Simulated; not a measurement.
Input file for the program:

Input:
```yaml
crystal:
  lattice:
    - [3.0931799982, 0.0, 0.0]
    - [-1.5465899991, 2.6787724569, 0.0]
    - [0.0, 0.0, 35.0]
  periodic: [true, true, false]
  atoms:
    - { symbol: O, position: [0.3333333333, 0.6666666667, 0.4366432253] }
    - { symbol: W, position: [0.6666666667, 0.3333333333, 0.4686701529] }
    - { symbol: C, position: [0.0, 0.0, 0.5] }
    - { symbol: W, position: [0.3333333333, 0.6666666667, 0.5313298471] }
    - { symbol: O, position: [0.6666666667, 0.3333333333, 0.5633567747] }
kpoints:
  mp_grid: { grid: [24, 24, 1] }
hamiltonian:
  xc: r2scan
  dispersion: d4
  pseudopotentials: { kind: paw }
scf:
  occupations: { method: gaussian, width: 0.05 }
relax:
  f_tol: 0.002
  max_steps: 80
  cell: { stress_2d_tol: 0.01 }
output:
  eigenvalues: true
```

Output (shortened):

```
Pseudopotential: O, paw, valence charge 6
Pseudopotential: W, paw, valence charge 14
Pseudopotential: C, paw, valence charge 4
Functional definition: r2SCAN
Crystal: 5 atoms, lattice volume = 290.007 Å³
Basis set: ecut = 500 eV, 7423 PW (Γ), exchange–correlation on 96×96×1024 points (64 copies of the dense FFT grid, shifted against one another)
Bands: 27, of which v1, the nominal top of the filled ones, is band 22 counted from 1 (21 counted from 0)
Symmetry: 12 space group operations
Space group: P-3m1 (ITA 164), of the structure as read, at distance tolerance 6.6e-5 Å
k-points: 61 of 576
SCF 1 converged in 8 iterations: F = -22183.206496 eV  dr2 = 3.71e-8
relax step   1: F+E_penalty+E_count = -22183.20649583 eV  Δ(F+E_penalty+E_count) = +0.000e0 eV  max|allowed force component| = 3.686e-2 eV/Å  Δτ_max = 0.0000 Å  P = -0.234 N/m  Ω = 290.007 Å³  fix = [c, alpha, beta]  reactions: c  0.000 N/m  (8 SCF iters, dr2 …
Crystal: 5 atoms, lattice volume = 288.993 Å³
Basis set: ecut = 500 eV, 7375 PW (Γ), exchange–correlation on 96×96×1024 points (64 copies of the dense FFT grid, shifted against one another)
SCF 2 converged in 6 iterations: F = -22183.206348 eV  dr2 = 7.95e-9
relax step   2: F+E_penalty+E_count = -22183.20634780 eV  Δ(F+E_penalty+E_count) = +1.480e-4 eV  max|allowed force component| = 7.560e-2 eV/Å  Δτ_max = 0.0103 Å  P = +0.108 N/m  Ω = 288.993 Å³  energy of the carried Pulay correction = +1.247e-4 eV  fix = [c, …
Crystal: 5 atoms, lattice volume = 289.525 Å³
Basis set: ecut = 500 eV, 7399 PW (Γ), exchange–correlation on 96×96×1024 points (64 copies of the dense FFT grid, shifted against one another)
SCF 3 converged in 9 iterations: F = -22183.206816 eV  dr2 = 4.35e-13
relax step   3: F+E_penalty+E_count = -22183.20681575 eV  Δ(F+E_penalty+E_count) = -3.199e-4 eV  max|allowed force component| = 3.287e-3 eV/Å  Δτ_max = 0.0041 Å  P = -0.026 N/m  Ω = 289.525 Å³  energy of the carried Pulay correction = +5.924e-5 eV  fix = [c, …
Crystal: 5 atoms, lattice volume = 289.501 Å³
SCF 4 converged in 4 iterations: F = -22183.206819 eV  dr2 = 1.68e-10
relax step   4: F+E_penalty+E_count = -22183.20681945 eV  Δ(F+E_penalty+E_count) = -3.702e-6 eV  max|allowed force component| = 6.673e-4 eV/Å  Δτ_max = 0.0001 Å  P = -0.002 N/m  Ω = 289.501 Å³  energy of the carried Pulay correction = +6.215e-5 eV  fix = [c, …
Crystal: 5 atoms, lattice volume = 289.501 Å³
SCF 5 converged in 6 iterations: F = -22183.206760 eV  dr2 = 3.45e-13
relax step   5: F+E_penalty+E_count = -22183.20676047 eV  Δ(F+E_penalty+E_count) = +5.898e-5 eV  max|allowed force component| = 6.878e-4 eV/Å  Δτ_max = 0.0000 Å  P = -0.002 N/m  Ω = 289.501 Å³  fix = [c, alpha, beta]  reactions: c  0.000 N/m  stress off …
SCF converged after 6 iterations
Free energy (F): -22183.206760 eV
Harris-Foulkes:  -22183.206760 eV  (|F-HF|=8.73e-11)
Internal energy: -22183.205610 eV  (E = F + TS)
E sigma→0 (E₀):  -22183.206185 eV
Entropy (-TS):   -0.001151 eV (-0.230 meV/atom)
Fermi energy:    -5.959801 eV
--- Per-component energies (eV) ---
  E_band       = -1298.521996
  E_kinetic    = 1348.646675
  E_local      = -150097.064712  (includes V_loc(G=0)·N_el)
  E_nonlocal   = 122.034873
  E_hartree    = 74213.710228
  E_xc         = -693.420041
  E_vxc        = -798.134749  (∫ρ·V_xc dr)
  E_paw        = -17605.981895  (= ΣΔE_a)
  E_vpaw       = -345.495503  (= ΣTr[D̂ρ^β])
  E_aug_tail   = 0.001922  (compensation charges beyond the density's cutoff)
  E_vtau       = 44.068962  (kinetic-family band-sum trace: ∫τ·v_τ [+ j·A + Jᵃ·Aᵃ] dr)
  E_ewald      = 70530.565744
  E_disp       = -0.433850  (pairwise vdW)
  E_core_change = -1.264553  (= ΣΔE_core)
  E_smearing   = -0.001151  (= −TS)
  E_closure    =  0.000000  (closes the sum)
  Σ components = -22183.206760   (vs F -22183.206760, Δ=0.00e0)
--- Forces (eV/Å), atoms counted from 1 ---
  atom   1  O      0.00000000     0.00000000    -0.00017206
  atom   2  W      0.00000000     0.00000000     0.00068777
  atom   3  C      0.00000000     0.00000000     0.00000000
  atom   4  W      0.00000000     0.00000000    -0.00068777
  atom   5  O      0.00000000     0.00000000     0.00017206
  max |Σ_I F_I| component: 4.63e-18 eV/Å
--- 2D stress c σ (N/m, compression-positive) ---
       -0.001631       0.000000       0.000000
        0.000000      -0.001631       0.000000
        0.000000       0.000000       0.000000
  P = ½ c Tr σ = -0.0016 N/m
--- Band table (eV; the first three rows and the last of 61) ---
  k-point 0: bands = ["-83.7043", "-83.6351", "-47.6873", "-47.1446", "-47.1446", "-47.0323", "-47.0323", "-47.0271", "-27.1110", "-26.8493", "-20.7898", "-15.2649", "-13.9722", "-13.9722", "-11.9341", "-11.9341", "-11.4432", "-9.1736", "-9.0627", "-9.0627", …
  k-point 1: bands = ["-83.7036", "-83.6349", "-47.6845", "-47.1603", "-47.1481", "-47.0401", "-47.0328", "-47.0215", "-27.0948", "-26.8411", "-20.7936", "-15.2319", "-13.9723", "-13.9464", "-11.9980", "-11.9209", "-11.4028", "-9.4318", "-9.3467", "-9.1285", …
  k-point 2: bands = ["-83.7014", "-83.6342", "-47.6765", "-47.2003", "-47.1580", "-47.0630", "-47.0347", "-47.0108", "-27.0481", "-26.8173", "-20.8022", "-15.1354", "-13.9697", "-13.8717", "-12.1630", "-11.8848", "-11.2898", "-9.9963", "-9.7255", "-9.0507", …
  k-point 60: bands = ["-83.6370", "-83.6370", "-47.5947", "-47.5947", "-47.5894", "-47.2971", "-47.1072", "-47.1072", "-26.4080", "-26.4080", "-20.0203", "-14.2355", "-14.2355", "-12.9790", "-12.8337", "-12.0430", "-11.3221", "-11.3221", "-10.8690", …
--- Relaxed structure (4 steps of the walk, 3 accepted, 1 SCFs on fresh bases) ---
  F+E_penalty+E_count = -22183.20676047 eV   max|allowed force component| = 6.878e-4 eV/Å   (the final SCF, on the basis selected at the relaxed cell)
  cell:  # Å, volume = 289.5012 Å³
    - [3.090479306038569, 0.0, -2.5961523207880103e-82]
    - [-1.5452396530192845, 2.6764335888995037, -2.6502524832011847e-82]
    - [-2.937602444111924e-81, -5.158762259533625e-81, 35.0]
  atoms:
    - { symbol: O, position: [0.3333333333333333, 0.6666666666666666, 0.4365266231730073] }
    - { symbol: W, position: [0.6666666666666666, 0.3333333333333333, 0.4686096266125134] }
    - { symbol: C, position: [0.0, 0.0, 0.49999999999999994] }
    - { symbol: W, position: [0.3333333333333333, 0.6666666666666666, 0.5313903733874865] }
    - { symbol: O, position: [0.6666666666666666, 0.3333333333333333, 0.5634733768269926] }
```

Cost: about 6 core-minutes (a rough figure) on shared cores.

The layer was typed in or built on a layer type; whether it exists free-standing was not checked. The r²SCAN+D4 relaxation kept the symmetry of its start; its stability against distortions is not shown here. The run is not spin-polarised. No Hubbard U is applied. Scalar-relativistic: spin–orbit coupling is off unless named, which matters more the heavier the elements.

Potentials: the later of the program's two PAW sets.

The program is a plane-wave DFT code.
